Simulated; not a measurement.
Co:
```cif
data_Co2
_chemical_formula_sum 'Co2'
_space_group_name_H-M_alt 'P 1'
_space_group_IT_number 1
_cell_length_a 2.46838
_cell_length_b 2.46838
_cell_length_c 4.01941
_cell_angle_alpha 90.000
_cell_angle_beta 90.000
_cell_angle_gamma 120.000
loop_
_space_group_symop_operation_xyz
  'x, y, z'
loop_
_atom_site_label
_atom_site_type_symbol
_atom_site_fract_x
_atom_site_fract_y
_atom_site_fract_z
_atom_site_occupancy
Co1 Co 0.33333 0.66667 0.25000 1
Co2 Co 0.66667 0.33333 0.75000 1
```
The run started spin-polarised and ended ferromagnetic.

Relaxed with r²SCAN.

### Question
Which orbitals make up the states near the Fermi level in r²SCAN (plane waves, PAW)?

### Answer
Within 0.5 eV of the Fermi level: Co 3d 88 %, Co 4s 7 %. Projections are on Löwdin-orthogonalised atomic valence shells; empty p or d shells of many metals are not among them.

### Question
Tabulate the density of states.

### Answer
States/eV per cell of 2 atoms, in 0.25 eV bins, energy from the Fermi level.

```csv
E (eV),total,Co 3d,Co 4s
-7.85,0.20,0.01,0.19
-7.60,0.22,0.01,0.21
-7.35,0.25,0.02,0.23
-7.10,0.28,0.02,0.25
-6.85,0.31,0.04,0.27
-6.60,0.35,0.05,0.29
-6.35,0.42,0.09,0.32
-6.10,0.54,0.17,0.36
-5.85,1.18,0.71,0.45
-5.60,1.45,1.00,0.43
-5.35,1.86,1.43,0.40
-5.10,2.25,1.86,0.36
-4.85,1.87,1.51,0.32
-4.60,2.45,2.09,0.32
-4.35,2.72,2.38,0.27
-4.10,2.73,2.41,0.26
-3.85,2.03,1.77,0.21
-3.60,3.88,3.62,0.19
-3.35,3.91,3.68,0.13
-3.10,4.18,3.94,0.12
-2.85,4.04,3.76,0.13
-2.60,3.68,3.37,0.13
-2.35,3.53,3.27,0.10
-2.10,2.63,2.50,0.05
-1.85,2.96,2.85,0.04
-1.60,4.91,4.77,0.07
-1.35,5.15,4.94,0.10
-1.10,2.50,2.26,0.12
-0.85,2.53,2.27,0.15
-0.60,2.60,2.35,0.14
-0.35,2.04,1.83,0.13
-0.10,1.54,1.35,0.12
0.15,1.54,1.35,0.12
0.40,1.53,1.34,0.12
0.65,1.60,1.40,0.13
0.90,1.94,1.73,0.14
1.15,2.64,2.43,0.14
1.40,4.09,3.86,0.14
1.65,1.77,1.52,0.15
1.90,0.70,0.44,0.16
2.15,0.65,0.37,0.16
2.40,0.62,0.32,0.17
2.65,0.59,0.27,0.17
2.90,0.54,0.22,0.16
3.15,0.53,0.19,0.16
3.40,0.51,0.17,0.16
3.65,0.48,0.14,0.15
3.90,0.46,0.12,0.13
4.15,0.44,0.11,0.13
4.40,0.43,0.10,0.12
4.65,0.41,0.09,0.11
```

Space group P6_3/mmc (hcp (Mg type)). The r²SCAN relaxation kept the symmetry of its start. The final state is ferromagnetic, chosen from 5 collinear starts compared on coarse meshes (ties went to the first, and starts can fall back to one state), not a proven ground state. Textbook magnetic order: ferromagnetic. Other orbital occupations within this spin state were not tried. For itinerant 3d metals, meta-GGAs of the SCAN family and hybrids are commonly reported to give too large moments.

Potentials: the earlier of the program's two PAW sets. The files were generated under PBE; for other functionals the program regenerates the frozen cores, and for LDA and PBEsol the local potential too.
